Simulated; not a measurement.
A starting guess for GaSb:

```
CELL_PARAMETERS angstrom
      3.71549     0.00000     0.00000
     -1.85774     3.21771     0.00000
      0.00000     0.00000     3.62613
ATOMIC_POSITIONS crystal
  Ga 0.00000 0.00000 0.00000
  Sb 0.66667 0.33333 0.50000
```

What pressure does r²SCAN (plane waves, PAW) find here?

7.3 GPa.

Cell and atoms are relaxed under the start's symmetry. What changes?

The volume grows by 13.1 % and the energy changes by -65 meV/atom; space group P-6m2. Structure at the end of this first relaxation, on a coarse k-mesh:
```
CELL_PARAMETERS angstrom
      3.95314     0.00000     0.00000
     -1.97657     3.42352     0.00000
      0.00000     0.00000     3.62341
ATOMIC_POSITIONS crystal
  Ga 0.00000 0.00000 0.00000
  Sb 0.66667 0.33333 0.50000
```

The cell is a constructed one: a structure type filled with these elements; neither database checked (COD, Materials Project) lists it. It is not the phase usual at ambient conditions (space group No. 216). The cell was relaxed with r²SCAN under the symmetry of its start; its stability against distortions is not shown here. Scalar-relativistic: spin–orbit coupling is off unless named, which matters more the heavier the elements.

Potentials: the earlier of the program's two PAW sets. The files were generated under PBE; for other functionals the program regenerates the frozen cores, and for LDA and PBEsol the local potential too.
